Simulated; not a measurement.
Ge (Fd-3m), relaxed with r²SCAN (plane waves, PAW): a = 15.2447 Å, b = 15.2447 Å, c = 15.2447 Å, α = 90.00°, β = 90.00°, γ = 90.00°.

```
Property                         Result
-------------------------------  ------
gap (eV)                           1.07
B₀ by P(V) fit (GPa)               62.2
electron conductivity mass (mₑ)    0.19
```

Problem. The same phase is relaxed and computed with PBE in the same code. What are the cell and these values now?

Solution. a = 15.4631 Å, b = 15.4631 Å, c = 15.4631 Å, α = 90.00°, β = 90.00°, γ = 90.00°.

- gap (eV): 0.64
- B₀ by P(V) fit (GPa): 52.0
- electron conductivity mass (mₑ): 0.17

Not the usual ambient phase: Ge, Fd-3m (Ge on 8b, Ge on 32e, Ge on 96g). All cells were relaxed under the symmetry of their starts (and spin orders); stability against distortions was not tested throughout. Scalar-relativistic: spin–orbit coupling is off unless named, which matters more the heavier the elements.

Potentials: the earlier of the program's two PAW sets. The files were generated under PBE; for other functionals the program regenerates the frozen cores, and for LDA and PBEsol the local potential too.

The program is a plane-wave DFT code.
